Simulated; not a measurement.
**Settings compared: Rb2HgH2**

The command:

```bash
dft run input.yaml --threads 1 --pin off --max-ram 2560MiB --backend cpu --events-out ev --progress --plain --runs-dir out
```

Input:

```yaml
crystal:
  lattice:
    - [2.783997, 4.822023, 0.0]
    - [-2.783997, 4.822023, 0.0]
    - [0.0, 0.0, 5.495979]
  atoms:
    - { symbol: H, position: [0.0, 0.0, 0.3809] }
    - { symbol: H, position: [0.0, 0.0, 0.6191] }
    - { symbol: Rb, position: [0.3333, 0.3334, 0.2775] }
    - { symbol: Rb, position: [0.6667, 0.6666, 0.7225] }
    - { symbol: Hg, position: [0.0, 0.0, 0.0] }
  symmetry: { tolerance: 0.0003 }
kpoints:
  mp_grid: { grid: [4, 4, 4], shift: [0, 0, 0] }
magnetization:
  spin_polarized: false
scf:
  occupations: { method: fermi_dirac, width: 0.0405 }
hamiltonian:
  pseudopotentials: { kind: paw }
  xc: r2scan
basis:
  ecutwfc: 500
output:
  forces: true
  stress: true
  eigenvalues: true
```

Origin of the cell: a known structure type with other elements, at an estimated volume, so it need not be a known compound.

Output of this run (shortened):

```
Warning: the atoms were moved onto the symmetric positions of the space group found under crystal.symmetry.tolerance 3.0e-4 (fractional; no operation is sought that the atoms, as they stand i […]
Pseudopotentials: kind: paw
Pseudopotential: H, paw, valence charge 1, recommended cutoff 500 eV (meta_gga), H.paw
Pseudopotential: Rb, paw, valence charge 9, recommended cutoff 500 eV (meta_gga), Rb.paw
Pseudopotential: Hg, paw, valence charge 20, recommended cutoff 500 eV (meta_gga), Hg.paw
Functional definition: r2SCAN
  exchange = r2scan_x(k0 = k0, k1 = k1, a1 = a1)
  correlation = r2scan_c
Crystal: 5 atoms, lattice volume = 147.562 Å³
Basis set: ecut = 500 eV, 3795 PW (Γ), exchange–correlation on 180×180×180 points (64 copies of the dense FFT grid, shifted against one another)
Bands: 25, of which v1, the nominal top of the filled ones, is band 20 counted from 1 (19 counted from 0)
[… 11 lines left out …]
Initial density: superposition of atomic densities (neutral atoms: chi_scale 0, normalization atom), corrected by the library's trained network
Functional: x = r2scan, c = r2scan; τ floored in thin density (d = 2e-4 eV/Å³)
SCF iter   1: F=—  HF=-20415.125795 eV  Δρ=4.34e-3  dr2=2.63e-2  dr2_τ=5.96e-3
SCF iter   2: F=—  HF=-20415.134987 eV  Δρ=2.22e-3  dr2=5.24e-3  dr2_τ=6.74e-4  defer=5
SCF iter   3: F=—  HF=-20415.137569 eV  Δρ=7.29e-4  dr2=7.71e-4  dr2_τ=6.44e-5  defer=5
SCF iter   4: F=—  HF=-20415.138359 eV  Δρ=1.75e-4  dr2=7.59e-5  dr2_τ=2.73e-6  defer=5
SCF iter   5: F=—  HF=-20415.138518 eV  Δρ=5.08e-5  dr2=7.59e-6  dr2_τ=2.60e-7  defer=5
SCF iter   6: F=—  HF=-20415.138529 eV  Δρ=1.31e-5  dr2=4.16e-7  dr2_τ=3.38e-8  defer=5
SCF iter   7: F=-20415.138529 eV  HF=-20415.138529 eV  Δρ=3.58e-6  dr2=2.92e-8  dr2_τ=2.17e-9
SCF 1 converged in 7 iterations: F = -20415.138529 eV  dr2 = 2.92e-8
SCF converged after 7 iterations
Free energy (F): -20415.138529 eV
Harris-Foulkes:  -20415.138529 eV  (|F-HF|=2.19e-8)
Internal energy: -20415.135576 eV  (E = F + TS)
E sigma→0 (E₀):  -20415.137053 eV
Entropy (-TS):   -0.002953 eV (-0.591 meV/atom)
Fermi energy:    5.674316 eV
--- Per-component energies (eV) ---
  E_band       = -784.955105
  E_kinetic    = 1013.617753
  E_local      = -5264.713761  (includes V_loc(G=0)·N_el)
  E_nonlocal   = 419.695479
  E_hartree    = 2080.232769
  E_xc         = -474.056207
  E_vxc        = -615.811757  (∫ρ·V_xc dr)
  E_paw        = -15241.400073  (= ΣΔE_a)
  E_vpaw       = -536.654275  (= ΣTr[D̂ρ^β])
  E_aug_tail   = -0.000408  (compensation charges beyond the density's cutoff)
  E_vtau       = 38.444526  (kinetic-family band-sum trace: ∫τ·v_τ [+ j·A + Jᵃ·Aᵃ] dr)
  E_ewald      = -2948.068345
  E_core_change = -0.442782  (= ΣΔE_core)
  E_smearing   = -0.002953  (= −TS)
  Σ components = -20415.138529   (vs F -20415.138529, Δ=0.00e0)
--- Forces (eV/Å), atoms counted from 1 ---
  atom   1  H      0.000000    -0.000000     0.713015
  atom   2  H     -0.000000     0.000000    -0.713015
  atom   3  Rb    -0.000000     0.000000     0.197877
  atom   4  Rb    -0.000000    -0.000000    -0.197877
  atom   5  Hg    -0.000000     0.000000     0.000000
  max |Σ_I F_I| component: 1.39e-16 eV/Å
--- Stress (GPa, compression-positive) ---
        0.299426       0.000000      -0.000000
        0.000000       0.299426       0.000000
       -0.000000       0.000000      -1.686007
  P = ⅓ Tr σ = -0.3624 GPa (-3.624 kbar)
```

The same input was run again with these changes:

1. `scf.mixing.algorithm` default → msr1; `scf.mixing.beta` default → 0.9; `hamiltonian.pseudopotentials` { kind: paw } → { kind: nc, accuracy: standard }
2. `kpoints.mp_grid.shift` [0, 0, 0] → [0.5, 0.5, 0.5]
3. `basis.ecutrho_ratio` default → 9
4. `total_charge` default → 10; `scf.max_iter` default → 100

| run | end | SCF iterations | P (GPa) | max force component (eV/Å) | moment (μB) | ΔE(σ→0) (meV/atom) |
| --- | --- | --- | --- | --- | --- | --- |
| base | converged | 7 | -0.36 | 0.713 | – | 0 |
| 1 | converged | 8 | -0.50 | 0.687 | – | – |
| 2 | converged | 9 | 0.06 | 0.820 | – | 69.66 |
| 3 | converged | 7 | -0.36 | 0.713 | – | 0.00 |
| 4 | converged | 32 | – | 2.907 | – | – |

Energies are compared only where functional, datasets, charge and starting cell are the same.

Not properties of the system: run 4 (a charge that the system can't hold).

Caveats of the base run: no spin-orbit coupling, though heavy elements are present; the k mesh is coarse if the cell is a metal.

Run 1: the cutoff lies below the datasets' advice; the norm-conserving files were made for PBE, not for this functional.
Run 2: the k mesh keeps only part of the crystal's symmetry.
Run 4: charged cell with a uniform background, whose pressure depends on convention.

The base run ran for 8.7 s on 1 thread of Arm Neoverse V1 (shared host), peak memory 0.76 GiB, from the program's own first density.
